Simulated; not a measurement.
LaScO3:
```cif
data_La4O12Sc4
_chemical_formula_sum 'La4 Sc4 O12'
_space_group_name_H-M_alt 'Pnma'
_space_group_IT_number 62
_space_group_name_Hall '-P 2ac 2n'
_cell_length_a 5.70987
_cell_length_b 7.96110
_cell_length_c 5.59539
_cell_angle_alpha 90.000
_cell_angle_beta 90.000
_cell_angle_gamma 90.000
loop_
_atom_site_label
_atom_site_type_symbol
_atom_site_symmetry_multiplicity
_atom_site_Wyckoff_symbol
_atom_site_fract_x
_atom_site_fract_y
_atom_site_fract_z
_atom_site_occupancy
La1 La 4 c 0.04570 0.75000 0.48869 1
Sc1 Sc 4 a 0.00000 0.00000 0.00000 1
O1 O 4 c 0.03224 0.25000 0.09849 1
O2 O 8 d 0.20441 0.05257 0.70462 1
```

Relaxed at zero pressure with DFT-LDA with PAW potentials.

Problem. The volume is lowered by 9 % and shape and atoms relax at that volume. What pressure results, and how do the axes share the change?

Solution. 20.7 GPa; a -3.8 %, b -3.1 %, c -2.4 %; the energy rises by 68 meV/atom.

Problem. The gap sampled on the k-mesh is 3.90 eV before. And after?

Solution. 3.97 eV.

Problem. Give the new structure.

Solution. 
Space group Pnma (No. 62); a = 5.495 Å, b = 7.713 Å, c = 5.461 Å, α = β = γ = 90.00°

```tsv
atom	site	symmetry	x	y	z
La	4c	.m.	0.0415	0.7500	0.4915
Sc	4a	-1	0.0000	0.0000	0.0000
O	4c	.m.	0.0231	0.2500	0.0943
O	8d	1	0.2044	0.0496	0.7048
```

The phase is kept; no other phase was compared at this pressure.

The LDA relaxation kept the symmetry of its start; of distortions, only those at the zone centre were tested. The run is not spin-polarised. Scalar-relativistic: spin–orbit coupling is off unless named, which matters more the heavier the elements.

Potentials: the later of the program's two PAW sets.
